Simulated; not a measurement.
Input file for the program:

Input:
```yaml
crystal:
  lattice:
    - [2.2842643536, 1.3171312833, 0.0]
    - [-2.2842643536, 1.3171312833, 0.0]
    - [-1.5727311272, 0.0, 6.6915637608]
  atoms:
    - { symbol: Zn, position: [0.0, 0.0, 0.0] }
    - { symbol: Zn, position: [0.2228123846, 0.7771876154, 0.6659096713] }
    - { symbol: Zn, position: [0.7771876154, 0.2228123846, 0.3340903287] }
kpoints:
  mp_grid: { grid: [18, 18, 6] }
basis: { xc_grid: 2 }
hamiltonian:
  xc: lda
  pseudopotentials: { kind: paw }
scf:
  occupations: { method: gaussian, width: 0.1 }
relax:
  f_tol: 0.01
  max_steps: 60
  cell: { stress_tol: 0.015 }
output: { eigenvalues: true }
```

Output (shortened):

```
Pseudopotential: Zn, paw, valence charge 12
Functional definition: SPW92
Crystal: 3 atoms, lattice volume = 40.265 Å³
Basis set: ecut = 420 eV, 795 PW (Γ), exchange–correlation on 36×36×96 points (8 copies of the dense FFT grid, shifted against one another)
Bands: 22, of which v1, the nominal top of the filled ones, is band 18 counted from 1 (17 counted from 0)
Symmetry: 4 space group operations
Space group: C2/m (ITA 12), of the structure as read, at distance tolerance 3.4e-5 Å
k-points: 524 of 1944
SCF 1 converged in 7 iterations: F = -9738.731286 eV  dr2 = 3.02e-8
relax step   1: F+E_penalty+E_count = -9738.73128623 eV  Δ(F+E_penalty+E_count) = +0.000e0 eV  max|allowed force component| = 7.680e-3 eV/Å  Δτ_max = 0.0000 Å  P = +0.059 GPa  Ω = 40.265 Å³  (7 SCF iters, dr2 threshold 1.00e-7 eV, accepted)
Crystal: 3 atoms, lattice volume = 40.291 Å³
Basis set: ecut = 420 eV, 799 PW (Γ), exchange–correlation on 36×36×96 points (8 copies of the dense FFT grid, shifted against one another)
SCF 2 converged in 4 iterations: F = -9738.731574 eV  dr2 = 2.48e-7
relax step   2: F+E_penalty+E_count = -9738.73157364 eV  Δ(F+E_penalty+E_count) = -2.874e-4 eV  max|allowed force component| = 4.217e-3 eV/Å  Δτ_max = 0.0008 Å  P = +0.010 GPa  Ω = 40.291 Å³  energy of the carried Pulay correction = -1.425e-5 eV  (4 SCF …
Crystal: 3 atoms, lattice volume = 40.158 Å³
Basis set: ecut = 420 eV, 803 PW (Γ), exchange–correlation on 36×36×96 points (8 copies of the dense FFT grid, shifted against one another)
SCF 3 converged in 6 iterations: F = -9738.730679 eV  dr2 = 1.22e-8
relax step   3: F+E_penalty+E_count = -9738.73067852 eV  Δ(F+E_penalty+E_count) = +8.951e-4 eV  max|allowed force component| = 3.725e-2 eV/Å  Δτ_max = 0.0132 Å  P = +0.762 GPa  Ω = 40.158 Å³  energy of the carried Pulay correction = -5.876e-5 eV  (6 SCF …
Crystal: 3 atoms, lattice volume = 40.428 Å³
Basis set: ecut = 420 eV, 811 PW (Γ), exchange–correlation on 36×36×96 points (8 copies of the dense FFT grid, shifted against one another)
SCF 4 converged in 10 iterations: F = -9738.732509 eV  dr2 = 2.61e-13
relax step   4: F+E_penalty+E_count = -9738.73250921 eV  Δ(F+E_penalty+E_count) = -9.356e-4 eV  max|allowed force component| = 7.335e-3 eV/Å  Δτ_max = 0.0062 Å  P = -0.209 GPa  Ω = 40.428 Å³  energy of the carried Pulay correction = -9.969e-5 eV  (10 SCF iters, accepted)
Crystal: 3 atoms, lattice volume = 40.306 Å³
SCF 5 converged in 5 iterations: F = -9738.732797 eV  dr2 = 1.37e-7
relax step   5: F+E_penalty+E_count = -9738.73279699 eV  Δ(F+E_penalty+E_count) = -2.878e-4 eV  max|allowed force component| = 7.393e-3 eV/Å  Δτ_max = 0.0068 Å  P = +0.134 GPa  Ω = 40.306 Å³  energy of the carried Pulay correction = -6.640e-5 eV  (5 SCF …
Crystal: 3 atoms, lattice volume = 40.293 Å³
SCF 6 converged in 6 iterations: F = -9738.733154 eV  dr2 = 1.01e-8
relax step   6: F+E_penalty+E_count = -9738.73315406 eV  Δ(F+E_penalty+E_count) = -3.571e-4 eV  max|allowed force component| = 3.968e-2 eV/Å  Δτ_max = 0.0163 Å  P = +0.319 GPa  Ω = 40.293 Å³  energy of the carried Pulay correction = -8.197e-5 eV  (6 SCF …
Crystal: 3 atoms, lattice volume = 40.059 Å³
Basis set: ecut = 420 eV, 791 PW (Γ), exchange–correlation on 36×36×96 points (8 copies of the dense FFT grid, shifted against one another)
SCF 7 converged in 7 iterations: F = -9738.700740 eV  dr2 = 6.86e-8
relax step   7: F+E_penalty+E_count = -9738.70074030 eV  Δ(F+E_penalty+E_count) = +3.241e-2 eV  max|allowed force component| = 1.495e-1 eV/Å  Δτ_max = 0.0758 Å  P = +3.130 GPa  Ω = 40.059 Å³  energy of the carried Pulay correction = -9.976e-5 eV  (7 SCF …
Crystal: 3 atoms, lattice volume = 40.367 Å³
Basis set: ecut = 420 eV, 815 PW (Γ), exchange–correlation on 36×36×96 points (8 copies of the dense FFT grid, shifted against one another)
SCF 8 converged in 10 iterations: F = -9738.733793 eV  dr2 = 1.11e-12
relax step   8: F+E_penalty+E_count = -9738.73379316 eV  Δ(F+E_penalty+E_count) = -6.391e-4 eV  max|allowed force component| = 2.967e-2 eV/Å  Δτ_max = 0.0096 Å  P = +0.172 GPa  Ω = 40.367 Å³  energy of the carried Pulay correction = -1.074e-4 eV  (10 SCF iters, accepted)
Crystal: 3 atoms, lattice volume = 40.660 Å³
SCF 9 converged in 6 iterations: F = -9738.735665 eV  dr2 = 6.30e-8
relax step   9: F+E_penalty+E_count = -9738.73566505 eV  Δ(F+E_penalty+E_count) = -1.872e-3 eV  max|allowed force component| = 3.232e-2 eV/Å  Δτ_max = 0.0305 Å  P = -0.110 GPa  Ω = 40.660 Å³  energy of the carried Pulay correction = -2.078e-4 eV  (6 SCF …
Crystal: 3 atoms, lattice volume = 40.411 Å³
Basis set: ecut = 420 eV, 809 PW (Γ), exchange–correlation on 36×36×96 points (8 copies of the dense FFT grid, shifted against one another)
SCF 10 converged in 6 iterations: F = -9738.736992 eV  dr2 = 1.03e-8
relax step  10: F+E_penalty+E_count = -9738.73699203 eV  Δ(F+E_penalty+E_count) = -1.327e-3 eV  max|allowed force component| = 2.083e-2 eV/Å  Δτ_max = 0.0099 Å  P = +0.223 GPa  Ω = 40.411 Å³  energy of the carried Pulay correction = -7.392e-5 eV  (6 SCF …
Crystal: 3 atoms, lattice volume = 40.415 Å³
SCF 11 converged in 6 iterations: F = -9738.737014 eV  dr2 = 4.80e-8
relax step  11: F+E_penalty+E_count = -9738.73701368 eV  Δ(F+E_penalty+E_count) = -2.165e-5 eV  max|allowed force component| = 5.931e-2 eV/Å  Δτ_max = 0.0247 Å  P = +0.295 GPa  Ω = 40.415 Å³  energy of the carried Pulay correction = -3.861e-6 eV  (6 SCF …
Crystal: 3 atoms, lattice volume = 40.564 Å³
SCF 12 converged in 10 iterations: F = -9738.738765 eV  dr2 = 2.11e-13
relax step  12: F+E_penalty+E_count = -9738.73876501 eV  Δ(F+E_penalty+E_count) = -1.773e-3 eV  max|allowed force component| = 1.172e-2 eV/Å  Δτ_max = 0.0241 Å  P = -0.006 GPa  Ω = 40.564 Å³  energy of the carried Pulay correction = -1.096e-4 eV  (10 SCF iters, accepted)
Crystal: 3 atoms, lattice volume = 40.735 Å³
Basis set: ecut = 420 eV, 813 PW (Γ), exchange–correlation on 36×36×96 points (8 copies of the dense FFT grid, shifted against one another)
SCF 13 converged in 6 iterations: F = -9738.738347 eV  dr2 = 1.26e-8
relax step  13: F+E_penalty+E_count = -9738.73834734 eV  Δ(F+E_penalty+E_count) = +4.177e-4 eV  max|allowed force component| = 1.100e-2 eV/Å  Δτ_max = 0.0050 Å  P = -0.178 GPa  Ω = 40.735 Å³  energy of the carried Pulay correction = -1.544e-4 eV  (6 SCF …
Crystal: 3 atoms, lattice volume = 40.567 Å³
SCF 14 converged in 9 iterations: F = -9738.739756 eV  dr2 = 9.98e-13
relax step  14: F+E_penalty+E_count = -9738.73975636 eV  Δ(F+E_penalty+E_count) = -9.913e-4 eV  max|allowed force component| = 3.876e-3 eV/Å  Δτ_max = 0.0010 Å  P = +0.029 GPa  Ω = 40.567 Å³  energy of the carried Pulay correction = -8.640e-5 eV  (9 SCF iters, accepted)
Crystal: 3 atoms, lattice volume = 40.615 Å³
SCF 15 converged in 6 iterations: F = -9738.739587 eV  dr2 = 2.25e-9
relax step  15: F+E_penalty+E_count = -9738.73958736 eV  Δ(F+E_penalty+E_count) = +1.690e-4 eV  max|allowed force component| = 1.011e-3 eV/Å  Δτ_max = 0.0053 Å  P = +0.021 GPa  Ω = 40.615 Å³  energy of the carried Pulay correction = -8.554e-5 eV  (6 SCF …
Crystal: 3 atoms, lattice volume = 40.600 Å³
Basis set: ecut = 420 eV, 807 PW (Γ), exchange–correlation on 36×36×96 points (8 copies of the dense FFT grid, shifted against one another)
SCF 16 converged in 9 iterations: F = -9738.739790 eV  dr2 = 4.00e-13
relax step  16: F+E_penalty+E_count = -9738.73979020 eV  Δ(F+E_penalty+E_count) = -3.384e-5 eV  max|allowed force component| = 2.857e-4 eV/Å  Δτ_max = 0.0029 Å  P = +0.007 GPa  Ω = 40.600 Å³  energy of the carried Pulay correction = -9.049e-5 eV  (9 SCF iters, accepted)
Crystal: 3 atoms, lattice volume = 40.602 Å³
SCF 17 converged in 5 iterations: F = -9738.739807 eV  dr2 = 2.05e-9
relax step  17: F+E_penalty+E_count = -9738.73980723 eV  Δ(F+E_penalty+E_count) = -1.704e-5 eV  max|allowed force component| = 2.451e-3 eV/Å  Δτ_max = 0.0008 Å  P = -0.018 GPa  Ω = 40.602 Å³  energy of the carried Pulay correction = -9.504e-5 eV  (5 SCF …
Crystal: 3 atoms, lattice volume = 40.592 Å³
SCF 18 converged in 5 iterations: F = -9738.739812 eV  dr2 = 1.46e-9
relax step  18: F+E_penalty+E_count = -9738.73981161 eV  Δ(F+E_penalty+E_count) = -4.378e-6 eV  max|allowed force component| = 2.750e-4 eV/Å  Δτ_max = 0.0004 Å  P = +0.011 GPa  Ω = 40.592 Å³  energy of the carried Pulay correction = -9.205e-5 eV  (5 SCF …
Crystal: 3 atoms, lattice volume = 40.599 Å³
SCF 19 converged in 5 iterations: F = -9738.739809 eV  dr2 = 4.96e-10
relax step  19: F+E_penalty+E_count = -9738.73980920 eV  Δ(F+E_penalty+E_count) = +2.411e-6 eV  max|allowed force component| = 3.178e-4 eV/Å  Δτ_max = 0.0006 Å  P = -0.003 GPa  Ω = 40.599 Å³  energy of the carried Pulay correction = -9.430e-5 eV  (5 SCF …
Crystal: 3 atoms, lattice volume = 40.598 Å³
SCF 20 converged in 6 iterations: F = -9738.739810 eV  dr2 = 1.44e-12
relax step  20: F+E_penalty+E_count = -9738.73980981 eV  Δ(F+E_penalty+E_count) = +1.797e-6 eV  max|allowed force component| = 3.220e-4 eV/Å  Δτ_max = 0.0003 Å  P = -0.004 GPa  Ω = 40.598 Å³  energy of the carried Pulay correction = -9.418e-5 eV  (6 SCF iters, accepted)
Crystal: 3 atoms, lattice volume = 40.598 Å³
Basis set: ecut = 420 eV, 803 PW (Γ), exchange–correlation on 40×40×96 points (8 copies of the dense FFT grid, shifted against one another)
SCF 21 converged in 8 iterations: F = -9738.740666 eV  dr2 = 1.63e-13
relax step  21: F+E_penalty+E_count = -9738.74066630 eV  Δ(F+E_penalty+E_count) = -8.565e-4 eV  max|allowed force component| = 1.127e-3 eV/Å  Δτ_max = 0.0000 Å  P = +0.044 GPa  Ω = 40.598 Å³  stress off target by 1.25e-1 GPa  SCF on the basis re-selected at …
Crystal: 3 atoms, lattice volume = 40.630 Å³
Basis set: ecut = 420 eV, 807 PW (Γ), exchange–correlation on 40×40×96 points (8 copies of the dense FFT grid, shifted against one another)
SCF 22 converged in 5 iterations: F = -9738.740682 eV  dr2 = 1.28e-8
relax step  22: F+E_penalty+E_count = -9738.74068243 eV  Δ(F+E_penalty+E_count) = -1.612e-5 eV  max|allowed force component| = 1.171e-4 eV/Å  Δτ_max = 0.0025 Å  P = +0.005 GPa  Ω = 40.630 Å³  energy of the carried Pulay correction = -1.799e-5 eV  (5 SCF …
Crystal: 3 atoms, lattice volume = 40.634 Å³
SCF 23 converged in 5 iterations: F = -9738.740681 eV  dr2 = 3.04e-10
relax step  23: F+E_penalty+E_count = -9738.74068071 eV  Δ(F+E_penalty+E_count) = +1.718e-6 eV  max|allowed force component| = 5.553e-5 eV/Å  Δτ_max = 0.0003 Å  P = +0.001 GPa  Ω = 40.634 Å³  energy of the carried Pulay correction = -2.037e-5 eV  (5 SCF …
Crystal: 3 atoms, lattice volume = 40.634 Å³
SCF 24 converged in 5 iterations: F = -9738.740702 eV  dr2 = 6.65e-13
relax step  24: F+E_penalty+E_count = -9738.74070245 eV  Δ(F+E_penalty+E_count) = -2.174e-5 eV  max|allowed force component| = 3.673e-5 eV/Å  Δτ_max = 0.0000 Å  P = +0.001 GPa  Ω = 40.634 Å³  stress off target by 4.39e-3 GPa  SCF on the basis re-selected at …
SCF converged after 5 iterations
Stability not checked: this state was not tested for a lower state beside it, because too few of the mixer's solves of this state at the end of the SCF gave a …
Free energy (F): -9738.740702 eV
Harris-Foulkes:  -9738.740702 eV  (|F-HF|=0.00e0)
Internal energy: -9738.738071 eV  (E = F + TS)
E sigma→0 (E₀):  -9738.739387 eV
Entropy (-TS):   -0.002632 eV (-0.877 meV/atom)
Fermi energy:    12.469796 eV
--- Per-component energies (eV) ---
  E_band       = 185.067262
  E_kinetic    = 397.998817
  E_local      = -4386.439412  (includes V_loc(G=0)·N_el)
  E_nonlocal   = 1838.232730
  E_hartree    = 1838.079062
  E_xc         = -410.831641
  E_vxc        = -165.817950  (∫ρ·V_xc dr)
  E_paw        = -5257.394148  (= ΣΔE_a)
  E_vpaw       = -1175.063931  (= ΣTr[D̂ρ^β])
  E_aug_tail   = -0.001095  (compensation charges beyond the density's cutoff)
  E_ewald      = -3763.053807
  E_core_change = 4.671424  (= ΣΔE_core)
  E_smearing   = -0.002632  (= −TS)
  E_closure    =  0.000000  (closes the sum)
  Σ components = -9738.740702   (vs F -9738.740702, Δ=0.00e0)
--- Forces (eV/Å), atoms counted from 1 ---
  atom   1  Zn     0.00000000     0.00000000     0.00000000
  atom   2  Zn    -0.00001918     0.00000000    -0.00003673
  atom   3  Zn     0.00001918     0.00000000     0.00003673
  max |Σ_I F_I| component: 0.0 eV/Å
--- Stress (GPa, compression-positive) ---
        0.004375       0.000000       0.000316
        0.000000       0.000994       0.000000
        0.000316       0.000000      -0.001655
  P = ⅓ Tr σ = 0.0012 GPa (0.012 kbar)
--- Band table (eV; the first three rows and the last of 524) ---
  k-point 0: bands = ["1.1119", "3.3513", "3.3747", "4.2854", "4.2879", "4.2937", "4.4136", "4.5899", "4.6282", "4.7012", "4.8126", "4.8593", "5.0332", "5.0436", "5.1254", "5.2331", "5.4734", "5.4868", "16.1816", "16.2754", "27.6616", "28.1509"]
  k-point 1: bands = ["1.2100", "3.0888", "3.4391", "4.2490", "4.2978", "4.3211", "4.4047", "4.6000", "4.6106", "4.6805", "4.7127", "4.8215", "4.8783", "5.0314", "5.0673", "5.0836", "5.2622", "6.6256", "14.0332", "18.6053", "27.6789", "28.1774"]
  k-point 2: bands = ["1.4992", "2.5531", "3.4506", "4.2120", "4.3079", "4.3411", "4.3709", "4.4189", "4.5876", "4.6270", "4.7057", "4.8522", "4.8623", "5.0099", "5.0215", "5.0819", "5.2981", "7.9740", "12.0884", "21.1368", "26.5541", "27.7930"]
  k-point 523: bands = ["3.4305", "3.6079", "3.6431", "3.8777", "3.8858", "4.4711", "4.5247", "4.6731", "4.8967", "5.0799", "5.1037", "5.2584", "5.2656", "5.2809", "5.3010", "8.4151", "9.1013", "10.6649", "12.0837", "12.9114", "13.2085", "21.2703"]
--- Relaxed structure (22 steps of the walk, 16 accepted, 2 SCFs on fresh bases) ---
  F+E_penalty+E_count = -9738.74070245 eV   max|allowed force component| = 3.673e-5 eV/Å   (the final SCF, on the basis selected at the relaxed cell)
  cell:  # Å, volume = 40.6340 Å³
    - [2.396717539005064, 1.2771448325921344, -0.07852234439415895]
    - [-2.396717539005064, 1.2771448325921344, 0.07852234439415895]
    - [-1.8801806122359723, -2.171981760464215e-17, 6.699076503291806]
  atoms:
    - { symbol: Zn, position: [0.0, 0.0, 9.67472312170011e-55] }
    - { symbol: Zn, position: [0.24078523627787152, 0.7592147637221284, 0.6648026275441623] }
    - { symbol: Zn, position: [0.7592147637221286, 0.24078523627787143, 0.33519737245583764] }
```

Cost: roughly 10 core-minutes on shared cores.

The workflow started from a Materials Project entry (that database holds measured and hypothetical structures alike); the Crystallography Open Database copy checked does not list it. It is not the phase usual at ambient conditions (space group No. 194). Symmetry was held in the LDA relaxation; whether a distortion lowers the energy is not shown.

Potentials: the later of the program's two PAW sets.

The program is a plane-wave DFT code.
